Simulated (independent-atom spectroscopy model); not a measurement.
**Angle-resolved photoemission from 1.7 nm Be on Si**

Model calculation of the angle-resolved photoelectron peak ratio of a uniform film on a substrate, with effective attenuation lengths from TPP-2M inelastic mean free paths (nominal band gaps) corrected for elastic scattering by the single-scattering albedo, Dirac-Hartree-Slater cross sections, magic-angle geometry in the dipole approximation. Angles are from the surface normal. Film Be (1.78 g/cm³) on Si (2.33 g/cm³), photon energy 9251.7 eV, peaks Be 1s (film) and Si 1s (substrate).

Attenuation lengths: 15.3 nm for the film peak in the film, 12.8 nm for the substrate peak in the film and 12.1 nm in the substrate.

The ratio is R = R∞·[1 − exp(−d/(L_f cos θ))]/exp(−d/(L_s cos θ)), with L_f and L_s the first two lengths and R∞ = 0.01311 the ratio of the bulk signals, which holds the third.

```
emission angle (°)  film/substrate ratio
                 0               0.00157
                10               0.00160
                20               0.00168
                30               0.00184
                40               0.00210
                45               0.00229
                50               0.00255
                55               0.00290
```
